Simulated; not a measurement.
Here is the system:

Ti₂Pd:
```cif
data_Pd2Ti4
_chemical_formula_sum 'Ti4 Pd2'
_space_group_name_H-M_alt 'I4/mmm'
_space_group_IT_number 139
_space_group_name_Hall '-I 4 2'
_cell_length_a 3.12204
_cell_length_b 3.12204
_cell_length_c 9.97187
_cell_angle_alpha 90.000
_cell_angle_beta 90.000
_cell_angle_gamma 90.000
loop_
_atom_site_label
_atom_site_type_symbol
_atom_site_symmetry_multiplicity
_atom_site_Wyckoff_symbol
_atom_site_fract_x
_atom_site_fract_y
_atom_site_fract_z
_atom_site_occupancy
Ti1 Ti 4 e 0.00000 0.00000 0.33558 1
Pd1 Pd 2 a 0.00000 0.00000 0.00000 1
```
(The calculation used a cell of 3 atoms; values per cell refer to that cell.)

This is the PBE-relaxed structure.

Problem. All from the unnamed program at the PBE level (PAW), unless another level is named. Give the density of states at the Fermi level.

Solution. 0.63 states/eV per atom (mean over ±0.08 eV).

Problem. What about the formation energy from the elements (no fitted shifts)?

Solution. -0.45 eV/atom.

The first step of the workflow began from a Materials Project structure, measured or hypothetical; the Crystallography Open Database files this formula in space group No. 139, but the cells were not matched. Whether it is the stable phase at ambient conditions was not checked. The cell was relaxed with PBE under the symmetry of its start; whether a distortion lowers the energy is not shown. The run is not spin-polarised. The references are the lowest solids computed at this level, not always the standard phases. Scalar-relativistic: spin–orbit coupling is off unless named, which matters more the heavier the elements.

Potentials: the later of the program's two PAW sets.
